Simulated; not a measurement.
C (diamond, Fd-3m) under volume change, PBEsol (plane waves, PAW), scaled uniformly.

```csv
V (Å³/atom),E − E(relaxed) (meV/atom),P (GPa),gap on the k-mesh (eV)
5.105,73.8,50.38,4.26
5.274,31.2,31.18,4.18
5.442,(withheld),(withheld),(withheld)
5.610,0.0,0.01,4.04
5.779,6.8,-12.59,3.98
5.947,25.8,-23.53,3.92
6.115,(withheld),(withheld),(withheld)
```

Task: Some entries are withheld; supply them.

Result: 
- 6.115, E − E(relaxed) (meV/atom): 55.7
- 6.115, P (GPa): -33.05
- 6.115, gap on the k-mesh (eV): 3.86
- 5.442, E − E(relaxed) (meV/atom): 7.4
- 5.442, P (GPa): 14.49
- 5.442, gap on the k-mesh (eV): 4.11

Task: What does a third-order Birch–Murnaghan fit give for V₀, B₀ and B′?

Result: V₀ = 5.61 Å³/atom, B₀ = 450 GPa, B′ = 3.7.

Task: How does the gap respond to pressure near equilibrium?

Result: dE_g/d ln V ≈ -2.2 eV, so dE_g/dP = −(dE_g/d ln V)/B₀ ≈ 4.9 meV/GPa (for the gap sampled on this mesh).

The PBEsol relaxation kept the symmetry of its start.

Potentials: the later of the program's two PAW sets.
